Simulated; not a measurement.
A starting guess for CrGe2:

```yaml
crystal:
  lattice:
    - [-3.04818, 3.04818, 2.45268]
    - [3.04818, -3.04818, 2.45268]
    - [3.04818, 3.04818, -2.45268]
  atoms:
    - { symbol: Ge, position: [0.65800, 0.15800, 0.81600] }
    - { symbol: Ge, position: [0.84200, 0.65800, 0.50000] }
    - { symbol: Ge, position: [0.15800, 0.34200, 0.50000] }
    - { symbol: Ge, position: [0.34200, 0.84200, 0.18400] }
    - { symbol: Cr, position: [0.25000, 0.25000, 0.00000], spin: 3.0 }
    - { symbol: Cr, position: [0.75000, 0.75000, 0.00000], spin: 3.0 }
```

**Question.** What pressure and largest force component does the unnamed program at the PBE level (PAW) find here?

**Answer.** -2.6 GPa and 0.27 eV/Å.

**Question.** Cell and atoms are relaxed under the start's symmetry. What changes?

**Answer.** The volume shrinks by 2.2 % and the energy changes by -9 meV/atom; space group I4/mcm. Structure at the end of this first relaxation, on a coarse k-mesh:
```yaml
crystal:
  lattice:
    - [-3.02514, 3.02514, 2.43650]
    - [3.02514, -3.02514, 2.43650]
    - [3.02514, 3.02514, -2.43650]
  atoms:
    - { symbol: Ge, position: [0.65237, 0.15237, 0.80473] }
    - { symbol: Ge, position: [0.84763, 0.65237, 0.50000] }
    - { symbol: Ge, position: [0.15237, 0.34763, 0.50000] }
    - { symbol: Ge, position: [0.34763, 0.84763, 0.19527] }
    - { symbol: Cr, position: [0.25000, 0.25000, 0.00000] }
    - { symbol: Cr, position: [0.75000, 0.75000, 0.00000] }
```

The cell is a constructed one: a structure type filled with these elements; neither database checked (COD, Materials Project) lists it. Its standing as an ambient phase is unchecked. The PBE relaxation kept the symmetry of its start; whether a distortion lowers the energy is not shown. The workflow began spin-polarised and lost its moments.

Potentials: the later of the program's two PAW sets.
